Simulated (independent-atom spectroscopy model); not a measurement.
Simulated ion backscattering from a thin film (Rutherford cross sections with L'Ecuyer screening, mean atomic weights, no energy loss or resonances); ideal resolution, and atoms about as light as the ion give no peak. Conditions: 0.1 MeV ¹H ions, scattering angle 120°.

**Question.** Which composition gives this spectrum?

```
energy (keV)  relative intensity
        89.4                 2.8
        95.9                97.5
        97.9               100.0
```

In this model the signal per atom, relative to the largest, is 0.0555 for the peak at 89.4, 0.325 for the peak at 95.9, 1.00 for the peak at 97.9.

A. Ce₂AlGe₆
B. CeAl₂Ge₂
C. CeAlGe
D. Ce₂Al₃Ge₄

**Answer.** A. Assignments: 89.4 Al, 95.9 Ge, 97.9 Ce. Intensity over signal per atom gives Al 2.8/0.0555 ≈ 50, Ge 97.5/0.325 ≈ 300, Ce 100.0/1.00 ≈ 100, in the ratio 1 : 6 : 2.
